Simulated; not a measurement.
Data:

BaZrO₃:
```cif
data_BaO3Zr
_chemical_formula_sum 'Ba1 Zr1 O3'
_space_group_name_H-M_alt 'P 1'
_space_group_IT_number 1
_cell_length_a 4.18066
_cell_length_b 4.18066
_cell_length_c 4.18066
_cell_angle_alpha 90.000
_cell_angle_beta 90.000
_cell_angle_gamma 90.000
loop_
_space_group_symop_operation_xyz
  'x, y, z'
loop_
_atom_site_label
_atom_site_type_symbol
_atom_site_fract_x
_atom_site_fract_y
_atom_site_fract_z
_atom_site_occupancy
Ba1 Ba 0.00000 0.00000 0.00000 1
Zr1 Zr 0.50000 0.50000 0.50000 1
O1 O 0.50000 0.00000 0.50000 1
O2 O 0.00000 0.50000 0.50000 1
O3 O 0.50000 0.50000 0.00000 1
```

This is the PBEsol-relaxed structure.

Question: All from PBEsol (plane waves, PAW), unless another level is named. Predict the Born charges (a third of the trace).

Answer: Ba +2.75, Zr +6.10, O -2.95 e.

Question: Next, the electronic dielectric constant ε∞ (DFPT)?

Answer: 4.93.

Space group Pm-3m (cubic perovskite). Symmetry was held in the PBEsol relaxation. The run is not spin-polarised. Spin–orbit coupling is left out wherever it is not named.

Potentials: the later of the program's two PAW sets.
